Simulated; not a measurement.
GdGa₂:
Space group P6/mmm (No. 191); a = 4.197 Å, b = 4.197 Å, c = 4.184 Å, α = 90.00°, β = 90.00°, γ = 120.00°

| atom | site | symmetry | x | y | z |
|---|---|---|---|---|---|
| Gd | 1a | 6/mmm | 0.0000 | 0.0000 | 0.0000 |
| Ga | 2d | -6m2 | 0.3333 | 0.6667 | 0.5000 |
The run is spin-polarised, in the one order tried: ferromagnetic.

Relaxed at zero pressure with plane-wave PAW r²SCAN.

Question: The volume is raised by 6 % and shape and atoms relax at that volume. What pressure results, and how do the axes share the change?

Answer: -4.0 GPa; a 1.5 %, b 1.5 %, c 3.0 %; the energy rises by 17 meV/atom.

Question: Give the new structure.

Answer: 
Space group P6/mmm (No. 191); a = 4.258 Å, b = 4.258 Å, c = 4.308 Å, α = 90.00°, β = 90.00°, γ = 120.00°

```json
[
 {"atom": "Gd", "site": "1a", "symmetry": "6/mmm", "x": "0.0000", "y": "0.0000", "z": "0.0000"},
 {"atom": "Ga", "site": "2d", "symmetry": "-6m2", "x": "0.3333", "y": "0.6667", "z": "0.5000"}
]
```

The phase is kept; no other phase was compared at this pressure.

The workflow started from an entry of the Crystallography Open Database (COD). Whether it is the stable phase at ambient conditions was not checked. The r²SCAN relaxation kept the symmetry of its start; whether a distortion lowers the energy is not shown. Spin order of the final state: ferromagnetic, the only order run, not a proven ground state. The cell computed holds one magnetic atom, so no antiferromagnetic order was within reach. The 4f shell is in the valence, and the state reached may lie above the lowest one. Other orbital occupations within this spin state were not tried. No Hubbard U is applied. Axis ratios of metals converge slowly with the k-mesh, so a and c are less sure than the volume. Scalar-relativistic: spin–orbit coupling is off unless named, which matters more the heavier the elements.

Potentials: the later of the program's two PAW sets.
